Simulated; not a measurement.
Task: AgI (rock salt, Fm-3m) is relaxed with DFT-HSE06 with PAW potentials. What lattice parameters of the conventional cell result?

Result: a = 6.155 Å.

Task: Is it a metal or does it have a gap at this level?

Result: A gap of 1.86 eV, indirect.

This is a known high-pressure phase of the composition, computed here at zero pressure and temperature. The cell was relaxed with HSE06 under the symmetry of its start; whether a distortion lowers the energy is not shown. The run is not spin-polarised. The hybrid was solved on a coarse mesh, the path and, where they were found, the r²SCAN edge points; its band edges are the extreme levels among these. Scalar-relativistic: spin–orbit coupling is off unless named, which matters more the heavier the elements.

Potentials: the earlier of the program's two PAW sets.
